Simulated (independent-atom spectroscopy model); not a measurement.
# Simulated characterisation of NaSbF₄

Density 4.022 g/cm³ (from a DFT-relaxed cell); formula mass 221 g/mol; mass fractions Na 10.4 %, Sb 55.2 %, F 34.4 %.

**X-ray fluorescence.** Calculated with the Sherman equation for a thick sample under monochromatic light: primary fluorescence only, ideal detector. Only a fixed set of main lines is modelled (Kα, Kβ; from Sc Lℓ, Lη, Lα, Lβ1-4,6,15, Lγ1-3; from Gd Mα and Mβ, which are rough), and Siegbahn partners within 80 eV are merged at their weighted mean. Lines under 1 keV or 0.3 % are left out.

Conditions: 40 keV photons, incidence 60°, take-off 40° from the surface.

| energy (keV) | assignment | relative intensity | depth (μm) |
| --- | --- | --- | --- |
| 3.604 | Sb Lα1,2 | 0.46 | 4.9 |
| 26.111 | Sb Kα2 | 53.0 | 110 |
| 26.359 | Sb Kα1 | 100.0 | 110 |
| 29.710 | Sb Kβ1,3 | 32.1 | 120 |
| 30.393 | Sb Kβ2 | 6.3 | 130 |

The depth is the 1/e sampling depth of each line in this geometry.

**Photon attenuation.** Calculated by the mixture rule from the Elam, Ravel and Sieber tables (narrow beam).

```
hν (keV)  μ/ρ (cm²/g)  half-value layer (mm)  photo (%)  coherent (%)  incoherent (%)
    1.77         1957               0.000881       99.8           0.2             0.0
    5.84        351.0                0.00491       99.2           0.8             0.0
   8.048        151.3                 0.0114       98.6           1.3             0.0
   59.54        3.961                  0.435       93.1           3.7             3.2
      80        1.827                  0.943       88.3           4.8             6.9
     100        1.037                   1.66       82.4           5.7            11.9
     150       0.4095                   4.21       65.2           7.0            27.8
     336       0.1230                   14.0       22.2           5.1            72.6
     356       0.1165                   14.8       20.1           4.9            75.1
   661.7      0.07476                   23.1        6.5           2.3            91.2
```

**Photoelectron survey.** Peak areas are calculated for a homogeneous solid (computed cross sections, dipole angular factors, TPP-2M paths, tabulated binding energies of the elements, no chemical shifts). The TPP-2M gap parameter is set to 0, which shortens the paths if the solid is an insulator. At this photon energy non-dipole terms are ignored and TPP-2M is extrapolated. Listed are full shells bound by more than 14 eV, with kinetic energy above 150 eV and area above 1 % of the strongest (a doublet is listed only if both partners pass the cuts on binding and kinetic energy, and then whole if its stronger partner passes 1 %); Auger lines and the 2s levels of N, O and F are left out, and shallow levels are bands in real solids.

Conditions: photon energy 2984.3 eV, 90° between source and analyser.

| binding energy (eV) | assignment | relative intensity |
| --- | --- | --- |
| 32.1 | Sb 4d5/2 | 10.3 |
| 33.3 | Sb 4d3/2 | 7.4 |
| 63.5 | Na 2s | 3.4 |
| 95.6 | Sb 4p | 31.3 |
| 153.2 | Sb 4s | 11.2 |
| 528.2 | Sb 3d5/2 | 68.8 |
| 537.5 | Sb 3d3/2 | 48.6 |
| 685.4 | F 1s | 100.0 |
| 766.4 | Sb 3p3/2 | 91.1 |
| 812.7 | Sb 3p1/2 | 46.8 |
| 940.0 | Sb 3s | 39.0 |
| 1070.8 | Na 1s | 46.0 |

**X-ray optical constants.** With n = 1 − δ + iβ, δ and β are computed by summing Henke factors over the formula unit; they are rough near edges. The attenuation length counts photoabsorption alone, and no critical angle is given where β exceeds 0.3 δ.

```
hν (eV)          δ          β  attenuation length (μm)  critical angle (°)
  91.84  4.598e-02  4.440e-02                   0.0242                   –
    136  2.536e-02  8.097e-03                   0.0896                   –
    369  3.064e-03  5.666e-04                    0.472                4.49
    459  1.757e-03  3.086e-04                    0.696                3.40
  676.8  9.123e-04  5.014e-04                    0.291                   –
   1000  6.133e-04  2.677e-04                    0.369                   –
   1740  2.369e-04  4.630e-05                     1.22                1.25
 2984.3  7.985e-05  6.834e-06                     4.84               0.724
 4510.8  3.348e-05  5.025e-06                     4.35               0.469
22162.9  1.494e-06  1.561e-08                      285              0.0990
```

The total electron density is 1.08 per Å³.
